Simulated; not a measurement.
TmTe:
```xyz
2
Lattice="0.0000 3.1446 3.1446 3.1446 0.0000 3.1446 3.1446 3.1446 0.0000" Properties=species:S:1:pos:R:3 pbc="T T T"
Te     0.0000     0.0000     0.0000
Tm     3.1446     3.1446     3.1446
```
Starting moments (μB, in the order of the atoms Te Tm): 0.0 1.1.

Relaxed with PBE. Special points in fractions of this cell's reciprocal vectors: Γ (0.000, 0.000, 0.000); X (0.500, 0.000, 0.500); U (0.625, 0.250, 0.625); K (0.375, 0.375, 0.750); L (0.500, 0.500, 0.500); W (0.500, 0.250, 0.750).

Q: List the band energies nearest the Fermi level at these points for plane-wave PAW PBE.

A: In eV from the Fermi level; about four levels below and three above (degenerate sets whole), none deeper than 8.9 eV; points with the same levels are listed once.

```
k                                  below                above
---  -----------------------------------  -------------------
Γ ↑  -1.05 -1.05 -1.05 -0.61 -0.61 -0.61       1.11 1.11 1.11
X ↑              -1.03 -0.89 -0.89 -0.64  1.19 2.94 4.31 4.31
U ↑              -1.05 -1.03 -1.03 -0.97       0.63 2.65 3.71
L ↑              -1.05 -1.04 -1.02 -1.02  2.15 3.16 3.40 3.40
W ↑              -1.03 -1.03 -1.03 -1.01       2.06 2.06 2.06
Γ ↓  -1.99 -1.99 -1.99 -0.54 -0.54 -0.54  0.08 0.16 0.16 0.16
X ↓        -0.51 -0.51 -0.13 -0.05 -0.05       0.16 1.22 2.94
U ↓              -0.52 -0.16 -0.14 -0.10       0.16 0.70 2.68
L ↓              -0.54 -0.19 -0.12 -0.12       0.14 2.18 3.25
W ↓              -0.53 -0.15 -0.15 -0.11  0.16 2.08 2.13 2.13
```

Space group Fm-3m (rock salt). The workflow started from an entry of the Crystallography Open Database (COD). Whether it is the stable phase at ambient conditions was not checked. Symmetry was held in the PBE relaxation; its stability against distortions is not shown here. Spin order of the final state: ferromagnetic, chosen from 3 collinear starts compared on coarse meshes (ties went to the first, and starts can fall back to one state), not a proven ground state. The 4f shell is in the valence, and the state reached may lie above the lowest one. The program gave a warning on the electronic state, which may not be the lowest. No Hubbard U is applied. Spin–orbit coupling is left out wherever it is not named.

Potentials: the later of the program's two PAW sets.
